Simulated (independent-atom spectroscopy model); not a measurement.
Model calculation of the specular X-ray reflectivity by Parratt recursion with Névot-Croce roughness and Henke factors; no beam divergence or background; θ is the grazing angle of incidence, not 2θ. Photon energy 17479.3 eV (λ = 0.7093 Å).

Question: A film of IrO₂ lies on MgO (density 3.58 g/cm³, roughness 0.98 nm). What thickness, density and surface roughness give this curve?

(θ (°), log₁₀ R): (0.070, -0.03), (0.090, -0.04), (0.110, -0.05), (0.130, -0.07), (0.150, -0.09), (0.170, -0.13), (0.190, -0.24), (0.210, -0.76), (0.230, -0.96), (0.250, -1.50), (0.270, -1.40), (0.290, -2.15), (0.310, -1.85), (0.330, -2.06), (0.350, -2.76), (0.370, -2.32), (0.390, -2.57), (0.410, -3.28), (0.430, -2.81), (0.450, -2.96), (0.470, -3.73), (0.490, -3.34), (0.510, -3.33), (0.530, -3.99), (0.550, -3.96), (0.570, -3.74), (0.590, -4.18), (0.610, -4.64), (0.630, -4.23), (0.650, -4.43), (0.670, -5.15), (0.690, -4.82), (0.710, -4.78), (0.730, -5.34), (0.750, -5.53), (0.770, -5.25), (0.790, -5.55), (0.810, -6.18), (0.830, -5.85), (0.850, -5.89)

Answer: The curve was made with thickness 28.5 nm, density 10.75 g/cm³ and roughness 0.91 nm. In a fit the fringe spacing fixes the thickness, the fringe contrast, and the critical angle where the film's is the higher one, the density, and the decay at high angle the roughness. Three successive clear minima on this grid, from 0.67° to 0.81°, give λ/(2Δsin θ) ≈ 29 nm without a refraction correction.
